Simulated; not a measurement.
TiO$_{2}$:
```
TiO2
1.0
    5.13521     0.00000     0.00000
    0.00000     9.18802     0.00000
    0.00000     0.00000     5.45382
Ti O
8 16
Direct
  0.13816   0.12897   0.90555
  0.63816   0.37103   0.09445
  0.36184   0.87103   0.40555
  0.86184   0.62897   0.59445
  0.86184   0.87103   0.09445
  0.36184   0.62897   0.90555
  0.63816   0.12897   0.59445
  0.13816   0.37103   0.40555
  0.81711   0.01017   0.85094
  0.31711   0.48983   0.14906
  0.68289   0.98983   0.35094
  0.18289   0.51017   0.64906
  0.18289   0.98983   0.14906
  0.68289   0.51017   0.85094
  0.31711   0.01017   0.64906
  0.81711   0.48983   0.35094
  0.46458   0.23024   0.88998
  0.96458   0.26976   0.11002
  0.03542   0.76976   0.38998
  0.53542   0.73024   0.61002
  0.53542   0.76976   0.11002
  0.03542   0.73024   0.88998
  0.96458   0.23024   0.61002
  0.46458   0.26976   0.38998
```

Relaxed with r²SCAN.

Give charges and volumes of the independent atoms from Bader basins, plane-wave PAW r²SCAN.



```
atom  Bader charge (e)  Bader volume (Å³)
----  ----------------  -----------------
Ti1              +2.37                6.9
O9               -1.16               12.5
O17              -1.20               12.8
```

Brookite, space group Pbca. The cell was relaxed with r²SCAN under the symmetry of its start; of distortions, only those at the zone centre were tested. No spin polarisation was allowed.

Potentials: the later of the program's two PAW sets.
